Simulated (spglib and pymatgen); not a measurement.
Space group I4/mmm (No. 139); a = b = 4.700 Å, c = 16.300 Å, α = β = γ = 90.00°

```
atom  site  symmetry       x       y       z
----  ----  --------  ------  ------  ------
Ca      4e       4mm  0.0000  0.0000  0.3351
Ca      4c      mmm.  0.0000  0.5000  0.0000
Sb      4e       4mm  0.0000  0.0000  0.1390
O       2b     4/mmm  0.0000  0.0000  0.5000
```

Q: Generate every atomic position in the conventional cell.

A: 14 atoms, in fractional coordinates:

| atom | x | y | z |
|---|---|---|---|
| Ca | 0.0000 | 0.0000 | 0.3351 |
| Ca | 0.0000 | 0.0000 | 0.6649 |
| Ca | 0.5000 | 0.5000 | 0.1649 |
| Ca | 0.5000 | 0.5000 | 0.8351 |
| Ca | 0.0000 | 0.5000 | 0.0000 |
| Ca | 0.0000 | 0.5000 | 0.5000 |
| Ca | 0.5000 | 0.0000 | 0.0000 |
| Ca | 0.5000 | 0.0000 | 0.5000 |
| Sb | 0.0000 | 0.0000 | 0.1390 |
| Sb | 0.0000 | 0.0000 | 0.8610 |
| Sb | 0.5000 | 0.5000 | 0.3610 |
| Sb | 0.5000 | 0.5000 | 0.6390 |
| O | 0.0000 | 0.0000 | 0.5000 |
| O | 0.5000 | 0.5000 | 0.0000 |

Coordinates from mp-13660 of the Materials Project (computed, not measured). (spglib and pymatgen; tolerance 0.01 Å.)
